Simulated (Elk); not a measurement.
**MnZn (Pm-3m): Fourier components of the computed spin density**

```
CELL_PARAMETERS angstrom
3.07000 0.00000 0.00000
0.00000 3.07000 0.00000
0.00000 0.00000 3.07000
ATOMIC_POSITIONS crystal
Mn 0.00000 0.00000 0.00000
Zn 0.50000 0.50000 0.50000
```

Geometry: a structure as deposited in COD; nothing is relaxed.

Functional, mesh and filling: PBE, 11×11×11 k mesh, Fermi–Dirac smearing of 0.03 eV. Elk is version 11.2.3 with local patches, all-electron APW+lo. Site moments are integrated in spheres about the atoms. Seed fields start moments on Mn1↑.

Site moments (μB): Mn1 3.29, Zn2 -0.08. Cell moment 3.27 μB.

F_M is the Fourier component of the spin density over the cell (no orbital part, no thermal factor), F_c that of the electron density; indices refer to the reciprocal vectors of the cell shown.

```
   h k l  equivalent reflections  sin θ/λ (1/Å)  size of F_M (μB/cell)  size of F_c (e/cell)
   0 0 0                       1          0.000                  3.270                 55.00
  0 0 -1                       6          0.163                  2.588                  5.18
  1 -1 0                      12          0.230                  1.966                 40.87
  -1 1 1                       8          0.282                  1.445                  4.85
   0 2 0                       6          0.326                  1.189                 34.72
 -1 -2 0                      24          0.364                  0.927                  4.50
 -1 1 -2                      24          0.399                  0.809                 30.45
  -2 2 0                      12          0.461                  0.555                 27.24
  -3 0 0                       6          0.489                  0.407                  3.77
  2 -1 2                      24          0.489                  0.440                  3.79
   1 3 0                      24          0.515                      ?                     ?
-3 -1 -1                      24          0.540                  0.292                     ?
 -2 2 -2                       8          0.564                  0.275                 22.78
  0 -2 3                      24          0.587                  0.205                  3.09
 1 -3 -2                      48          0.609                  0.182                 21.21
   0 0 4                       6          0.651                  0.091                 19.94
 -2 2 -3                      24          0.672                  0.099                  2.52
  1 0 -4                      24          0.672                  0.073                  2.51
```

Task: What belongs in the row "1 3 0", column "size of F_c (e/cell)"?

Result: 24.77.

Task: What belongs in the row "1 3 0", column "size of F_M (μB/cell)"?

Result: 0.363.

Task: Fill in "size of F_c (e/cell)" for the row "-3 -1 -1".

Result: 3.42.

Task: One atom carries nearly all of the moment. What form factor |F_M|/|F_M(000)| does (0 0 -1) give?

Result: 0.79 at sin θ/λ = 0.163 1/Å.

Elk makes no search for lower states. These are results for the start and cell typed. The real compound can order otherwise, in a larger cell, or not at all, since semilocal functionals at zero temperature often overstate magnetism.

Run time: the Elk run behind this (2 atoms in its input) took 46 s on 2 threads of Intel Xeon 6975P-C (Granite Rapids). Launch command: `OMP_NUM_THREADS=2 elk`. The host was shared with other jobs.
